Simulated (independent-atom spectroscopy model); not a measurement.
**X-ray reflectivity of MgO / BaTiO₃ / In / Al / GaAs**

Calculated: specular X-ray reflectivity by Parratt recursion with Névot-Croce roughness and Henke factors; no beam divergence or background; θ is the grazing angle of incidence, not 2θ. Photon energy 10000 eV; layers from the top.

```tsv
layer	density (g/cm³)	thickness (nm)	roughness of its top (nm)
MgO	3.14	10.1	0.83
BaTiO₃	5.13	1.89	0.44
In	6.61	55.6	0.63
Al	2.44	2.72	0.91
GaAs	5.32	substrate	0.33
```

(θ (°), log₁₀ R): (0.060, 0.00), (0.070, 0.00), (0.080, 0.00), (0.090, 0.00), (0.100, 0.00), (0.110, 0.00), (0.120, -0.01), (0.130, -0.01), (0.140, -0.01), (0.150, -0.01), (0.160, -0.01), (0.170, -0.01), (0.180, -0.01), (0.190, -0.02), (0.200, -0.02), (0.210, -0.03), (0.220, -0.04), (0.230, -0.06), (0.240, -0.09), (0.250, -0.15), (0.260, -0.27), (0.270, -0.49), (0.280, -0.90), (0.290, -1.18), (0.300, -1.32), (0.310, -1.55), (0.320, -1.25), (0.330, -1.32), (0.340, -1.67), (0.350, -1.41), (0.360, -1.29), (0.370, -1.58), (0.380, -1.90), (0.390, -1.56), (0.400, -1.49), (0.410, -1.83), (0.420, -2.38), (0.430, -1.95), (0.440, -1.78), (0.450, -2.04)

The reflectivity stays below one half from 0.27° on. Away from its ends the grid shows 4 minima deeper than 0.02 in log₁₀ R, and log₁₀ R is -2.0 at 0.45°.
